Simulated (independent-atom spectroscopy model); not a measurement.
Peak areas are calculated for a homogeneous solid (computed cross sections, dipole angular factors, TPP-2M paths, tabulated binding energies of the elements, no chemical shifts). The TPP-2M gap parameter is set to 0, which shortens the paths if the solid is an insulator. At this photon energy non-dipole terms are ignored and TPP-2M is extrapolated. Listed are full shells bound by more than 14 eV, with kinetic energy above 150 eV and area above 1 % of the strongest (a doublet is listed only if both partners pass the cuts on binding and kinetic energy, and then whole if its stronger partner passes 1 %); Auger lines and the 2s levels of N, O and F are left out, and shallow levels are bands in real solids. Conditions: photon energy 9251.7 eV, 54.7° between source and analyser; density 8.457 g/cm³.

Q: Every element of the compound shows at least one peak. Which elements are present, and in what ratio?

| binding energy (eV) | relative intensity |
| --- | --- |
| 73.5 | 6.6 |
| 122.9 | 4.1 |
| 196.0 | 2.4 |
| 205.8 | 1.4 |
| 274.7 | 1.8 |
| 296.3 | 2.3 |
| 311.9 | 1.8 |
| 443.9 | 4.9 |
| 451.4 | 3.6 |
| 495.8 | 3.8 |
| 577.8 | 2.3 |
| 665.3 | 22.8 |
| 691.1 | 2.0 |
| 703.2 | 13.1 |
| 827.2 | 19.1 |
| 836.0 | 3.4 |
| 853.0 | 2.5 |
| 1128.0 | 10.4 |
| 1209.0 | 6.0 |
| 1362.0 | 6.9 |
| 2040.0 | 9.6 |
| 2116.0 | 7.3 |
| 2551.0 | 13.4 |
| 2909.0 | 7.4 |
| 3174.0 | 5.6 |
| 3730.0 | 100.0 |
| 3938.0 | 56.6 |
| 4238.0 | 62.6 |
| 5483.0 | 34.6 |
| 5891.0 | 18.8 |
| 6266.0 | 14.0 |

In this model the signal per atom, relative to the largest, is 0.723 for the peak at 3730.0, 1.00 for the peak at 5483.0, 0.773 for the peak at 2551.0.

A: La₂In₈Ir. Assignments: 73.5 In 4p, 122.9 In 4s, 196.0 La 4p3/2, 205.8 La 4p1/2, 274.7 La 4s, 296.3 Ir 4d5/2, 311.9 Ir 4d3/2, 443.9 In 3d5/2, 451.4 In 3d3/2, 495.8 Ir 4p3/2, 577.8 Ir 4p1/2, 665.3 In 3p3/2, 691.1 Ir 4s, 703.2 In 3p1/2, 827.2 In 3s, 836.0 La 3d5/2, 853.0 La 3d3/2, 1128.0 La 3p3/2, 1209.0 La 3p1/2, 1362.0 La 3s, 2040.0 Ir 3d5/2, 2116.0 Ir 3d3/2, 2551.0 Ir 3p3/2, 2909.0 Ir 3p1/2, 3174.0 Ir 3s, 3730.0 In 2p3/2, 3938.0 In 2p1/2, 4238.0 In 2s, 5483.0 La 2p3/2, 5891.0 La 2p1/2, 6266.0 La 2s. Intensity over signal per atom gives In 100.0/0.723 ≈ 140, La 34.6/1.00 ≈ 35, Ir 13.4/0.773 ≈ 17, in the ratio 8 : 2 : 1.
